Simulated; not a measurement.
ZnS, first-principles data

ZnS (rock salt, Fm-3m), a = 4.9661 Å, b = 4.9661 Å, c = 4.9661 Å, α = 90.00°, β = 90.00°, γ = 90.00°; the cell used has 2 atoms.

Space group Fm-3m (No. 225), rock salt; conventional cell a = 4.9661 Å, b = 4.9661 Å, c = 4.9661 Å, α = 90.00°, β = 90.00°, γ = 90.00°.

Method: plane-wave PAW LDA. The cell and atoms are relaxed at this level. Other levels are named where they apply.

Cell and energy:

- Volume per atom = 15.31 Å³
- Density = 5.28 g/cm³
- Formation energy from the elements (no fitted shifts) = -0.57 eV/atom

Electronic structure:

* **Electronic character**: metallic (no gap)
* **Density of states at the Fermi level**: 0.17 states/eV per atom (mean over ±0.08 eV)

Mechanics:

- Bulk modulus (Birch–Murnaghan fit) = 1080 kbar
- Pressure derivative B′ = 4.5
- Elastic constants (relaxed ions, GPa) = C11 = 175, C12 = 74.3, C44 = 58.1
- Mechanical stability = stable (all eigenvalues of C positive)
- Hill bulk and shear moduli = 108 and 54.8 GPa
- Young's modulus = 141 GPa
- Poisson's ratio = 0.28
- Debye temperature from the elastic constants = 430 K

Phonons:

- Highest zone-centre frequency: 122 cm⁻¹
- Zone-centre stability: no imaginary mode at Γ

This is a known high-pressure phase of the composition, computed here at zero pressure and temperature. Symmetry was held in the LDA relaxation. As this level gives no gap, shear constants depend on the k-mesh and smearing (Fermi–Dirac, 0.1 eV here). As this level gives no gap, phonon frequencies hold no LO–TO term and depend on the k-mesh and smearing (Fermi–Dirac, 0.1 eV here). The references are the lowest solids computed at this level, not always the standard phases.

Potentials: the earlier of the program's two PAW sets. The files were generated under PBE; for other functionals the program regenerates the frozen cores, and for LDA and PBEsol the local potential too.
